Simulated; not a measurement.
# Screening candidate structures of SnTeS4

These are results of an electronic-structure code, DFT PBE, scalar-relativistic, plane waves, PAW, not measurements. Each cell gets a short relaxation within its symmetry: 420 eV, a coarse mesh through Γ, smearing of 0.15 eV, at most 16 steps to 0.08 eV/Å and 0.8 GPa. No spin polarisation. Energies are free energies per atom, good to about 0.1 eV/atom between metallic cells, end volumes are rough, and groups of ends are read at 0.1 Å.

The candidates are structure types from databases with the species swapped, cells proposed by chemical analogy and random cells on Wyckoff sites, with guessed sizes.

```
 #                    made from                           sites  V start (Å³/atom)
 1   proposed by analogy (Cmmm)          Sn 2a; Te 2c; S 4i, 4h               23.8
 2          random sites (P4mm)      Sn 1a; Te 1a; S 2c, 1a, 1b               30.0
 3  proposed by analogy (P-3m1)          Sn 1a; Te 1b; S 2d, 2d               24.4
 4          random sites (Pmm2)              Sn 1b; Te 1d; S 4i               30.3
 5             InPS4 cell (I-4)              Sn 2d; Te 2a; S 8g               26.8
 6         random sites (I-4m2)              Sn 2b; Te 2a; S 8h               26.9
 7          random sites (P4mm)              Sn 1a; Te 1b; S 4f               30.8
 8            YHoC4 cell (Cmmm)          Sn 2a; Te 2c; S 4i, 4j               21.9
 9         SmCo4Cu cell (P-6m2)          Sn 1e; Te 1a; S 1c, 3k               27.1
10          ZrTiTe4 cell (P2/m)          Sn 1a; Te 1e; S 2n, 2m               28.3
11   proposed by analogy (P2/c)          Sn 2f; Te 2e; S 4g, 4g               24.8
12         random sites (P-6m2)          Sn 1b; Te 1c; S 2h, 2g               26.9
13        random sites (P4/mmm)              Sn 1a; Te 1d; S 4j               26.9
14          random sites (Immm)      Sn 2c; Te 2a; S 4j, 2b, 2d               25.6
15   proposed by analogy (P2/m)          Sn 1a; Te 1f; S 2m, 2n               24.8
16         NaHoF4 cell (P4/mmm)              Sn 1d; Te 1a; S 4i               21.9
17         SmInCu4 cell (F-43m)             Sn 4c; Te 4a; S 16e               23.8
18        random sites (P6/mmm)              Sn 1a; Te 1b; S 4h               30.2
19        random sites (I4/mmm)              Sn 2b; Te 2a; S 8i               26.0
20           TmBeCu4 cell (R3m)          Sn 3a; Te 3a; S 9b, 3a               25.2
21        random sites (I4/mmm)          Sn 2b; Te 2a; S 4e, 4d               24.9
22    proposed by analogy (I-4)              Sn 2d; Te 2a; S 8g               24.9
23             BAsO4 cell (I-4)              Sn 2a; Te 2c; S 8g               26.1
24          ZrTiS4 cell (P-3m1)          Sn 1b; Te 1a; S 2d, 2d               28.3
25          CrFeSb4 cell (P2/m)          Sn 1h; Te 1a; S 2n, 2m               23.4
26             BaCaI4 cell (Cm)      Sn 2a; Te 2a; S 4b, 2a, 2a               32.8
27            MoWS4 cell (P3m1)  Sn 1a; Te 1c; S 1c, 1a, 1a, 1c               34.9
28           Ta4SeS cell (P4mm)  Sn 1a; Te 1b; S 1b, 1a, 1b, 1a               24.4
29        random sites (P4/mmm)      Sn 1d; Te 1b; S 1c, 2g, 1a               30.0
30        random sites (P4/mmm)              Sn 1c; Te 1a; S 4i               30.8
```

**Question.** What does the screen give?

**Answer.** The lowest end has space group P-3m1 (No. 164) and 26.9 Å³/atom; candidates 3 and 24 both fall into it. The lowest start before relaxing, candidate 3, is one of them. 2 other ends lie within 0.1 eV/atom of it, so the top isn't resolved yet.

```csv
#,E start (eV/atom),E end (eV/atom),end group,V end (Å³/atom),finished,same end as
24,0.08,0.00,P-3m1,26.9,yes,-
3,0.01,0.00,P-3m1,26.1,yes,24
15,0.03,0.02,P2/m,27.0,yes,-
10,0.12,0.02,P2/m,27.1,yes,15
11,0.31,0.05,P2/c,33.1,yes,-
28,0.90,0.10,P4mm,21.4,yes,-
25,0.41,0.16,P2/m,24.4,yes,-
26,0.49,0.19,Cm,26.0,yes,-
22,0.47,0.19,I-4,32.6,yes,-
5,0.74,0.19,I-4,33.0,yes,22
23,2.63,0.19,I-4,31.8,yes,22
1,0.24,0.21,Cmmm,25.5,yes,-
16,0.50,0.25,P4/mmm,22.7,yes,-
27,0.68,0.26,P3m1,43.9,yes,-
4,0.74,0.30,Pmm2,28.6,yes,-
30,0.48,0.32,P4/mmm,36.3,yes,-
8,2.60,0.33,Cmmm,27.1,yes,-
20,1.00,0.37,R3m,26.5,yes,-
21,0.75,0.45,I4/mmm,22.5,yes,-
6,0.87,0.54,I-4m2,23.7,yes,-
14,0.71,0.58,Immm,25.2,yes,-
13,2.20,0.59,P4/mmm,27.2,yes,-
2,1.59,0.62,P4mm,38.2,stopped early,-
18,1.06,0.65,P6/mmm,20.9,yes,-
12,3.47,0.67,P-6m2,40.1,yes,-
9,0.95,0.70,P-6m2,21.4,yes,-
7,7.80,0.75,P4mm,42.5,yes,-
19,5.33,0.80,I4/mmm,28.6,yes,-
17,0.97,0.81,F-43m,20.0,yes,-
29,1.04,0.92,P4/mmm,28.3,yes,-
```

Energies count from the lowest end; groups are read at 0.1 Å. Cells stopped early, at the step cap or the time limit, are upper bounds. Ends are matched loosely, so a merged end can be a slightly distorted copy, and ends listed apart can be strained forms of one structure.

Weakly bound directions are ill-defined at this level, which has no dispersion term (P-3m1, P2/m, P2/c), and this can change margins and order among such cells. These runs have no spin–orbit coupling, which can matter for Te. The runs shown took about 23 CPU minutes on Intel(R) Xeon(R) Processor @ 2.70GHz, a shared host. Some structure types and database cells were kept out of the candidates from the start, so a known form may be missing.
